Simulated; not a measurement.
Input:

Input:
```yaml
crystal:
  lattice:
    - [2.3688749278, 1.3676705773, 4.8762742269]
    - [-2.3688749278, 1.3676705773, 4.8762742269]
    - [0.0, -2.7353411545, 4.8762742269]
  atoms:
    - { symbol: Li, position: [0.5966956549, 0.5966956549, 0.5966956549] }
    - { symbol: Li, position: [0.4033043451, 0.4033043451, 0.4033043451] }
    - { symbol: Li, position: [0.0, 0.0, 0.0] }
    - { symbol: In, position: [0.2060840333, 0.2060840333, 0.2060840333] }
    - { symbol: In, position: [0.7939159667, 0.7939159667, 0.7939159667] }
kpoints:
  mp_grid: { grid: [10, 10, 10] }
hamiltonian:
  xc: r2scan
  pseudopotentials: { kind: paw }
scf:
  occupations: { method: gaussian, width: 0.1 }
relax:
  f_tol: 0.01
  max_steps: 60
  cell: { stress_tol: 0.015 }
output: { eigenvalues: true }
```

Output (shortened):

```
Pseudopotential: Li, paw, valence charge 3
Pseudopotential: In, paw, valence charge 13
Functional definition: r2SCAN
Crystal: 5 atoms, lattice volume = 94.790 Å³
Basis set: ecut = 500 eV, 2387 PW (Γ), exchange–correlation on 180×180×180 points (64 copies of the dense FFT grid, shifted against one another)
Bands: 23, of which v1, the nominal top of the filled ones, is band 18 counted from 1 (17 counted from 0)
Symmetry: 12 space group operations
Space group: R-3m (ITA 166), of the structure as read, at distance tolerance 4.6e-5 Å
k-points: 116 of 1000
SCF iter   1: F=—  HF=-11840.884350 eV  |F-HF|=—  |Δ(HF+E_count)|=         —  Δρ=5.94e-3  dr2=2.69e-2  dr2_τ=1.19e-2  ethr=1.77e-3  ⟨swp⟩=6.3  Hψ=13464  notcnv=0
preconditioner: auto → Kerker (q_TF=auto, 2.311 Å⁻¹)
SCF iter   2: F=—  HF=-11840.916066 eV  |F-HF|=—  |Δ(HF+E_count)|=   3.17e-2  Δρ=2.49e-3  dr2=7.68e-3  dr2_τ=1.52e-4  ethr=7.68e-5  ⟨swp⟩=2.0  Hψ=6118  notcnv=0  defer=146
SCF iter   3: F=—  HF=-11840.916068 eV  |F-HF|=—  |Δ(HF+E_count)|=   2.04e-6  Δρ=7.91e-4  dr2=1.70e-3  dr2_τ=1.52e-5  ethr=2.20e-5  ⟨swp⟩=2.9  Hψ=4070  notcnv=0  defer=146
SCF iter   4: F=—  HF=-11840.916021 eV  |F-HF|=—  |Δ(HF+E_count)|=   4.72e-5  Δρ=2.78e-4  dr2=1.11e-4  dr2_τ=8.56e-7  ethr=4.86e-6  ⟨swp⟩=2.1  Hψ=3048  notcnv=0  defer=146
SCF iter   5: F=—  HF=-11840.916033 eV  |F-HF|=—  |Δ(HF+E_count)|=   1.22e-5  Δρ=6.14e-5  dr2=5.06e-6  dr2_τ=7.94e-8  ethr=3.16e-7  ⟨swp⟩=3.0  Hψ=4574  notcnv=0  defer=146
SCF iter   6: F=—  HF=-11840.916031 eV  |F-HF|=—  |Δ(HF+E_count)|=   1.67e-6  Δρ=1.82e-5  dr2=5.59e-7  dr2_τ=1.91e-8  ethr=1.45e-8  ⟨swp⟩=2.9  Hψ=4569  notcnv=0  defer=146
SCF iter   7: F=—  HF=-11840.916032 eV  |F-HF|=—  |Δ(HF+E_count)|=   2.48e-7  Δρ=7.37e-6  dr2=1.18e-7  dr2_τ=1.20e-9  ethr=2.86e-10  ⟨swp⟩=9.9  Hψ=13525  notcnv=0
SCF iter   8: F=-11840.916032 eV  HF=-11840.916032 eV  |F-HF|=2.77e-9  |Δ(HF+E_count)|=   1.69e-8  Δρ=2.61e-6  dr2=1.35e-8  dr2_τ=3.10e-10  ethr=2.86e-10  ⟨swp⟩=4.4  Hψ=7958  notcnv=0
SCF 1 converged in 8 iterations: F = -11840.916032 eV  dr2 = 1.35e-8
relax step   1: F+E_penalty+E_count = -11840.91603164 eV  Δ(F+E_penalty+E_count) = +0.000e0 eV  max|allowed force component| = 2.249e-2 eV/Å  Δτ_max = 0.0000 Å  P = -0.013 GPa  Ω = 94.790 Å³  (8 SCF iters, dr2 threshold 1.00e-7 eV, accepted)
Crystal: 5 atoms, lattice volume = 94.732 Å³
iter 1 solved again at ethr=1.76e-6 eV; its pass at ethr=3.10e-3 eV (dr2=6.15e-4 eV) is discarded
SCF iter   1: F=—  HF=-11840.915323 eV  |F-HF|=—  |Δ(HF+E_count)|=         —  Δρ=5.26e-4  dr2=6.17e-4  dr2_τ=2.66e-4  ethr=1.76e-6  ⟨swp⟩=2.0  Hψ=12688  notcnv=0
preconditioner: auto → Kerker (q_TF=auto, 2.311 Å⁻¹)
SCF iter   2: F=—  HF=-11840.916060 eV  |F-HF|=—  |Δ(HF+E_count)|=   7.37e-4  Δρ=3.23e-4  dr2=3.02e-4  dr2_τ=3.12e-6  ethr=1.76e-6  ⟨swp⟩=2.0  Hψ=4531  notcnv=0
SCF iter   3: F=—  HF=-11840.915980 eV  |F-HF|=—  |Δ(HF+E_count)|=   8.03e-5  Δρ=7.20e-5  dr2=1.56e-5  dr2_τ=1.03e-6  ethr=8.62e-7  ⟨swp⟩=2.0  Hψ=3034  notcnv=0
SCF iter   4: F=—  HF=-11840.915974 eV  |F-HF|=—  |Δ(HF+E_count)|=   6.42e-6  Δρ=3.82e-5  dr2=2.04e-6  dr2_τ=6.56e-8  ethr=4.47e-8  ⟨swp⟩=2.0  Hψ=3163  notcnv=0
SCF iter   5: F=—  HF=-11840.915975 eV  |F-HF|=—  |Δ(HF+E_count)|=   1.51e-6  Δρ=1.26e-5  dr2=2.72e-7  dr2_τ=1.62e-8  ethr=5.84e-9  ⟨swp⟩=2.0  Hψ=3179  notcnv=0
SCF iter   6: F=-11840.915975 eV  HF=-11840.915975 eV  |F-HF|=1.44e-8  |Δ(HF+E_count)|=   2.03e-7  Δρ=4.19e-6  dr2=1.85e-8  dr2_τ=1.20e-9  ethr=9.03e-11  ⟨swp⟩=3.4  Hψ=10890  notcnv=0
SCF 2 converged in 6 iterations: F = -11840.915975 eV  dr2 = 1.85e-8
relax step   2: F+E_penalty+E_count = -11840.91597534 eV  Δ(F+E_penalty+E_count) = +5.630e-5 eV  max|allowed force component| = 2.688e-2 eV/Å  Δτ_max = 0.0162 Å  P = +0.003 GPa  Ω = 94.732 Å³  energy of the carried Pulay correction = +3.500e-6 eV  (6 SCF …
Crystal: 5 atoms, lattice volume = 94.755 Å³
iter 1 solved again at ethr=5.36e-7 eV; its pass at ethr=3.10e-3 eV (dr2=1.88e-4 eV) is discarded
SCF iter   1: F=—  HF=-11840.915977 eV  |F-HF|=—  |Δ(HF+E_count)|=         —  Δρ=2.95e-4  dr2=1.90e-4  dr2_τ=1.50e-4  ethr=5.36e-7  ⟨swp⟩=2.0  Hψ=12578  notcnv=0
preconditioner: auto → Kerker (q_TF=auto, 2.311 Å⁻¹)
SCF iter   2: F=—  HF=-11840.916241 eV  |F-HF|=—  |Δ(HF+E_count)|=   2.65e-4  Δρ=1.71e-4  dr2=8.14e-5  dr2_τ=1.06e-6  ethr=5.36e-7  ⟨swp⟩=2.0  Hψ=4559  notcnv=0
SCF iter   3: F=—  HF=-11840.916221 eV  |F-HF|=—  |Δ(HF+E_count)|=   2.05e-5  Δρ=4.89e-5  dr2=1.06e-5  dr2_τ=5.48e-7  ethr=2.33e-7  ⟨swp⟩=2.0  Hψ=2951  notcnv=0
SCF iter   4: F=—  HF=-11840.916217 eV  |F-HF|=—  |Δ(HF+E_count)|=   4.21e-6  Δρ=2.33e-5  dr2=6.31e-7  dr2_τ=2.42e-8  ethr=3.04e-8  ⟨swp⟩=2.0  Hψ=3070  notcnv=0
SCF iter   5: F=—  HF=-11840.916211 eV  |F-HF|=—  |Δ(HF+E_count)|=   5.94e-6  Δρ=6.16e-6  dr2=4.52e-8  dr2_τ=3.29e-9  ethr=1.80e-9  ⟨swp⟩=2.0  Hψ=4573  notcnv=0
SCF iter   6: F=—  HF=-11840.916211 eV  |F-HF|=—  |Δ(HF+E_count)|=   4.65e-8  Δρ=2.14e-6  dr2=8.45e-9  dr2_τ=2.03e-10  ethr=1.29e-10  ⟨swp⟩=3.0  Hψ=4623  notcnv=0
SCF iter   7: F=—  HF=-11840.916211 eV  |F-HF|=—  |Δ(HF+E_count)|=   6.11e-9  Δρ=5.78e-7  dr2=6.00e-10  dr2_τ=9.02e-12  ethr=2.41e-11  ⟨swp⟩=2.1  Hψ=3297  notcnv=0
SCF iter   8: F=—  HF=-11840.916211 eV  |F-HF|=—  |Δ(HF+E_count)|=  2.98e-10  Δρ=1.86e-7  dr2=5.64e-11  dr2_τ=5.84e-13  ethr=1.71e-12  ⟨swp⟩=2.9  Hψ=4554  notcnv=0
SCF iter  10: F=-11840.916211 eV  HF=-11840.916211 eV  |F-HF|=1.46e-11  |Δ(HF+E_count)|=    0.00e0  Δρ=2.05e-8  dr2=5.64e-13  dr2_τ=9.91e-15  ethr=1.00e-12  ⟨swp⟩=5.1  Hψ=9560  notcnv=0
SCF 3 converged in 10 iterations: F = -11840.916211 eV  dr2 = 5.64e-13
relax step   3: F+E_penalty+E_count = -11840.91621077 eV  Δ(F+E_penalty+E_count) = -1.791e-4 eV  max|allowed force component| = 1.527e-3 eV/Å  Δτ_max = 0.0079 Å  P = -0.009 GPa  Ω = 94.755 Å³  energy of the carried Pulay correction = +2.117e-6 eV  (10 SCF iters, accepted)
Crystal: 5 atoms, lattice volume = 94.755 Å³
iter 1 solved again at ethr=1.72e-7 eV; its pass at ethr=3.10e-3 eV (dr2=6.01e-5 eV) is discarded
SCF iter   1: F=—  HF=-11840.916213 eV  |F-HF|=—  |Δ(HF+E_count)|=         —  Δρ=1.01e-6  dr2=4.77e-10  dr2_τ=1.40e-10  ethr=1.72e-7  ⟨swp⟩=2.9  Hψ=19348  notcnv=0
preconditioner: auto → Kerker (q_TF=auto, 2.311 Å⁻¹)
SCF iter   2: F=—  HF=-11840.916208 eV  |F-HF|=—  |Δ(HF+E_count)|=   5.19e-6  Δρ=7.94e-7  dr2=2.62e-10  dr2_τ=1.18e-10  ethr=1.36e-12  ⟨swp⟩=3.8  Hψ=6890  notcnv=0
SCF iter   3: F=—  HF=-11840.916208 eV  |F-HF|=—  |Δ(HF+E_count)|=  8.91e-11  Δρ=5.17e-7  dr2=9.91e-11  dr2_τ=2.51e-11  ethr=1.00e-12  ⟨swp⟩=1.1  Hψ=2778  notcnv=0
SCF iter   4: F=-11840.916208 eV  HF=-11840.916208 eV  |F-HF|=3.64e-12  |Δ(HF+E_count)|=  2.55e-11  Δρ=6.70e-8  dr2=3.64e-12  dr2_τ=1.99e-13  ethr=1.00e-12  ⟨swp⟩=6.1  Hψ=13959  notcnv=0
SCF 4 converged in 4 iterations: F = -11840.916208 eV  dr2 = 3.64e-12
relax step   4: F+E_penalty+E_count = -11840.91620788 eV  Δ(F+E_penalty+E_count) = +2.888e-6 eV  max|allowed force component| = 1.527e-3 eV/Å  Δτ_max = 0.0000 Å  P = -0.009 GPa  Ω = 94.755 Å³  stress off target by 1.17e-2 GPa  SCF on the basis re-selected at …
basis re-selected at this cell: Δ(F+E_penalty+E_count) = +2.888e-6 eV, ΔP =  0.000 GPa vs the last step
the relaxation is at rest under the 12 symmetry operations that the run kept from its start: a minimum is not shown …
SCF converged after 4 iterations
Stability not checked: this state was not tested for a lower state beside it, because too few of the mixer's solves of this state at the end of the SCF gave a …
Free energy (F): -11840.916208 eV
Harris-Foulkes:  -11840.916208 eV  (|F-HF|=3.64e-12)
Internal energy: -11840.910244 eV  (E = F + TS)
E sigma→0 (E₀):  -11840.913226 eV
Entropy (-TS):   -0.005964 eV (-1.193 meV/atom)
Fermi energy:    6.682549 eV
--- Per-component energies (eV) ---
  E_band       = -384.785353
  E_kinetic    = 551.745441
  E_local      = -2965.318900  (includes V_loc(G=0)·N_el)
  E_nonlocal   = 632.444130
  E_hartree    = 1153.951029
  E_xc         = -434.040971
  E_vxc        = -260.285417  (∫ρ·V_xc dr)
  E_paw        = -8431.582179  (= ΣΔE_a)
  E_vpaw       = -669.560752  (= ΣTr[D̂ρ^β])
  E_aug_tail   = -0.000285  (compensation charges beyond the density's cutoff)
  E_vtau       = 18.288261  (kinetic-family band-sum trace: ∫τ·v_τ [+ j·A + Jᵃ·Aᵃ] dr)
  E_ewald      = -2350.039600
  E_core_change = 1.931092  (= ΣΔE_core)
  E_smearing   = -0.005964  (= −TS)
  E_closure    =  0.000000  (closes the sum)
  Σ components = -11840.916208   (vs F -11840.916208, Δ=0.00e0)
  [band-id]    e_kinetic+e_local+e_nonlocal+2·e_hartree+e_vxc+e_vpaw+e_augmentation_tail+e_vtau = -384.785465   (vs E_band -384.785353, Δ=-1.12e-4)
--- Forces (eV/Å), atoms counted from 1 ---
  atom   1  Li     0.00000000     0.00000000    -0.00004568
  atom   2  Li     0.00000000     0.00000000     0.00004568
  atom   3  Li     0.00000000     0.00000000     0.00000000
  atom   4  In     0.00000000     0.00000000    -0.00152745
  atom   5  In     0.00000000     0.00000000     0.00152745
  max |Σ_I F_I| component: 9.83e-18 eV/Å
--- Stress (GPa, compression-positive) ---
       -0.007577       0.000000       0.000000
        0.000000      -0.007577       0.000000
        0.000000       0.000000      -0.011715
  P = ⅓ Tr σ = -0.0090 GPa (-0.090 kbar)
--- Band table (eV; the first three rows and the last of 116) ---
  k-point 0: bands = ["-41.6450", "-41.4044", "-41.3947", "-8.5101", "-8.5101", "-8.3847", "-8.3847", "-8.2748", "-8.2123", "-8.0398", "-8.0398", "-7.9920", "-7.9920", "-1.8953", "4.7056", "5.8528", "7.3067", "7.3067", "8.4406", "9.2350", "9.2350", "10.7731", "10.7731"]
  k-point 1: bands = ["-41.6450", "-41.4043", "-41.3948", "-8.5122", "-8.5088", "-8.3794", "-8.3717", "-8.2694", "-8.2180", "-8.0540", "-8.0492", "-7.9889", "-7.9854", "-1.8027", "4.5215", "5.9701", "6.4211", "7.0325", "8.7242", "9.5619", "9.6699", "10.1791", "10.4310"]
  k-point 2: bands = ["-41.6448", "-41.4042", "-41.3950", "-8.5144", "-8.5016", "-8.3713", "-8.3396", "-8.2576", "-8.2294", "-8.0837", "-8.0628", "-7.9907", "-7.9769", "-1.5259", "3.8679", "5.3570", "6.5390", "6.5615", "8.5198", "9.0973", "9.2565", "10.8162", "11.1748"]
  k-point 115: bands = ["-41.6450", "-41.4021", "-41.3970", "-8.5006", "-8.5006", "-8.3789", "-8.3789", "-8.2750", "-8.2053", "-8.0405", "-8.0405", "-8.0052", "-8.0052", "-1.3937", "1.7755", "7.2897", "7.2897", "8.1388", "8.1388", "8.5325", "10.4612", "11.7679", "11.7679"]
--- Relaxed structure (3 steps of the walk, 2 accepted, 1 SCFs on fresh bases) ---
  F+E_penalty+E_count = -11840.91620788 eV   max|allowed force component| = 1.527e-3 eV/Å   (the final SCF, on the basis selected at the relaxed cell)
  cell:  # Å, volume = 94.7550 Å³
    - [2.3689398172276364, 1.3677080411870586, 4.874203768098964]
    - [-2.3689398172276364, 1.3677080411870586, 4.874203768098964]
    - [0.0, -2.735416082324138, 4.874203768112987]
  atoms:
    - { symbol: Li, position: [0.5961559081654145, 0.5961559081654145, 0.5961559081654145] }
    - { symbol: Li, position: [0.4038440918345853, 0.4038440918345853, 0.40384409183458525] }
    - { symbol: Li, position: [0.0, 0.0, 0.0] }
    - { symbol: In, position: [0.2062076571536291, 0.2062076571536291, 0.2062076571536291] }
    - { symbol: In, position: [0.7937923428463708, 0.7937923428463708, 0.7937923428463708] }
```

Cost: around 2.5 core-minutes (rough) on shared cores.

The workflow started from a Materials Project entry (that database holds measured and hypothetical structures alike); the Crystallography Open Database files this formula in space group No. 166, but the cells were not matched. Whether it is the stable phase at ambient conditions was not checked. The cell was relaxed with r²SCAN under the symmetry of its start; whether a distortion lowers the energy is not shown. Spin–orbit coupling is left out wherever it is not named.

Potentials: the later of the program's two PAW sets.

The program is a plane-wave DFT code.
